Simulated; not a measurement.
MgTe:
```
CELL_PARAMETERS angstrom
      0.00000     3.21948     3.21948
      3.21948     0.00000     3.21948
      3.21948     3.21948     0.00000
ATOMIC_POSITIONS crystal
  Mg 0.00000 0.00000 0.00000
  Te 0.25000 0.25000 0.25000
```

Relaxed with PBEsol.

Problem. Give charges and volumes of the independent atoms from Bader basins, plane-wave PAW PBEsol.

Solution. 

| atom | Bader charge (e) | Bader volume (Å³) |
|---|---|---|
| Mg1 | +1.53 | 8.3 |
| Te2 | -1.53 | 58.4 |

Space group F-43m (zinc blende). The PBEsol relaxation kept the symmetry of its start. Spin–orbit coupling is left out wherever it is not named.

Potentials: the later of the program's two PAW sets.
